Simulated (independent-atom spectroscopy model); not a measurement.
## X-ray fluorescence of ZrNbP

Material: ZrNbP, density 6.97 g/cm³ (from a cell in the Crystallography Open Database). Simulated primary fluorescence of a thick homogeneous sample (Sherman equation, xraylib cascade cross sections); no secondary enhancement or detector response. Only a fixed set of main lines is modelled (Kα, Kβ; from Sc Lℓ, Lη, Lα, Lβ1-4,6,15, Lγ1-3; from Gd Mα and Mβ, which are rough), and Siegbahn partners within 80 eV are merged at their weighted mean. Lines under 1 keV or 0.3 % are left out.

Conditions: 20.216 keV photons, incidence 90°, take-off 30° from the surface.

```tsv
energy (keV)	assignment	relative intensity	depth (μm)
2.042	Zr Lα1,2	0.34	0.94
2.166	Nb Lα1,2	0.32	0.73
15.691	Zr Kα2	44.5	14
15.775	Zr Kα1	85.7	14
16.521	Nb Kα2	52.1	14
16.615	Nb Kα1	100.0	15
17.662	Zr Kβ1,3	23.8	15
17.969	Zr Kβ2	3.5	16
18.617	Nb Kβ1,3	16.5	9.5
18.952	Nb Kβ2	2.5	9.7
```

The depth is the 1/e sampling depth of each line in this geometry.

Question: How do the shares of the listed intensity compare with the atomic fractions?

Answer: Nb: 52.1 % of the intensity, 33.3 % of the atoms; Zr: 47.9 % of the intensity, 33.3 % of the atoms. Excitation, fluorescence yield and absorption in the matrix differ from line to line. No peak is listed for P (not excited, outside the range or under the cut).
